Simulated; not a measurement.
A plane-wave DFT run (scalar-relativistic PAW potentials unless the input names others): input and command.

```yaml
crystal:
  lattice:
    - [4.7970376165, 0.0, 0.0]
    - [0.0, 4.7970376165, 0.0]
    - [0.0, 0.0, 4.7970376165]
  atoms:
    - { symbol: W, position: [0.5088228952, 0.7521466147, 0.0078790818] }
    - { symbol: W, position: [0.00157128, 0.4902623527, 0.725068212] }
    - { symbol: W, position: [0.2558800549, 0.0104341192, 0.483398843] }
    - { symbol: W, position: [0.4950992559, 0.2587615569, 0.0155963823] }
    - { symbol: W, position: [-0.0259639675, 0.5227255565, 0.2699195819] }
    - { symbol: W, position: [0.7512755364, -0.0210736212, 0.5014766631] }
    - { symbol: O, position: [0.5145011742, 0.506595364, 0.4924819498] }
    - { symbol: O, position: [-0.0011862292, -0.0198519428, 0.0041792861] }
basis:
  ecutwfc: 420
kpoints:
  mp_grid: { grid: [8, 8, 8] }
hamiltonian:
  xc: rpbe
scf:
  occupations: { method: gaussian, width: 0.15 }
output:
  forces: true
  eigenvalues: true
  stress: true
```

```bash
dft run input.yaml --threads 2 --pin off --max-ram 5120MiB --backend cpu --events-out ev --progress --plain --runs-dir out
```

Abridged log:
```
Basis set: ecut = 420 eV, 2109 PW (Γ), exchange–correlation on 72×72×72 points (8 copies of the dense FFT grid, shifted against one another)
Bands: 58, of which v1, the nominal top of the filled ones, is band 48 counted from 1 (47 counted from 0)
Symmetry: 1 space group operations
k-points: 260 of 512 (time reversal used)
SCF iter   1: F=—  HF=-63510.791962 eV  |F-HF|=—  |Δ(HF+E_count)|=         —  Δρ=1.38e-2  dr2=1.67e-1  ethr=1.77e-3  ⟨swp⟩=4.5  Hψ=56136  notcnv=0
SCF iter   2: F=—  HF=-63510.769453 eV  |F-HF|=—  |Δ(HF+E_count)|=   2.25e-2  Δρ=7.05e-3  dr2=4.51e-2  ethr=1.74e-4  ⟨swp⟩=1.0  Hψ=17420  notcnv=0
SCF iter   3: F=—  HF=-63510.762841 eV  |F-HF|=—  |Δ(HF+E_count)|=   6.61e-3  Δρ=1.18e-3  dr2=1.50e-3  ethr=4.70e-5  ⟨swp⟩=2.0  Hψ=20744  notcnv=0
SCF iter   4: F=—  HF=-63510.762801 eV  |F-HF|=—  |Δ(HF+E_count)|=   3.98e-5  Δρ=1.77e-4  dr2=4.52e-5  ethr=1.56e-6  ⟨swp⟩=2.1  Hψ=19662  notcnv=0
SCF iter   5: F=—  HF=-63510.762796 eV  |F-HF|=—  |Δ(HF+E_count)|=   4.52e-6  Δρ=4.47e-5  dr2=2.87e-6  ethr=4.71e-8  ⟨swp⟩=2.4  Hψ=23273  notcnv=0
SCF iter   6: F=-63510.762796 eV  HF=-63510.762796 eV  |F-HF|=2.30e-8  |Δ(HF+E_count)|=   3.12e-7  Δρ=8.55e-6  dr2=8.27e-8  ethr=1.04e-10  ⟨swp⟩=9.2  Hψ=69439  notcnv=0
SCF 1 converged in 6 iterations: F = -63510.762796 eV  dr2 = 8.27e-8
SCF converged after 6 iterations
Free energy (F): -63510.762796 eV
Harris-Foulkes:  -63510.762796 eV  (|F-HF|=2.30e-8)
Internal energy: -63510.688086 eV  (E = F + TS)
E sigma→0 (E₀):  -63510.725441 eV
Entropy (-TS):   -0.074710 eV (-9.339 meV/atom)
Fermi energy:    20.739809 eV
--- Forces (eV/Å), atoms counted from 1 ---
  atom   1  W     -0.46728518     0.75605869    -0.74121637
  atom   2  W      0.56589620    -0.76117613     5.86970626
  atom   3  W     -0.44201325     0.29366162     0.36691511
  atom   4  W     -0.42699399    -0.61761881    -0.37924980
  atom   5  W      0.62486901    -0.26359196    -5.87611818
  atom   6  W     -0.05100159     0.91099076     0.82082555
  atom   7  O      0.27115382     0.14646494    -0.26508532
  atom   8  O     -0.07455340    -0.46479548     0.20424683
--- Stress (GPa, compression-positive) ---
       23.678140      -3.142317       1.790819
       -3.142315      19.979092       0.047824
        1.790820       0.047825      25.478373
  P = ⅓ Tr σ = 23.0452 GPa (230.452 kbar)
```

Apart from outputs and empty bands, the input differs from a reference run on usual settings in hamiltonian.xc: "lda" → "rpbe". The reference, at the same geometry (not necessarily relaxed), gave pressure 4.14 GPa, largest force 5.412 eV/Å, no gap on the mesh. This run converged in 6 SCF iterations (reference: 7) with a total energy on another zero, pressure 23.05 GPa, largest force 5.946 eV/Å, no gap on the mesh.

Time: 41 s on 2 threads of Intel(R) Xeon(R) Platinum 8488C (Sapphire Rapids), on a shared host, peak memory 1.3 GiB.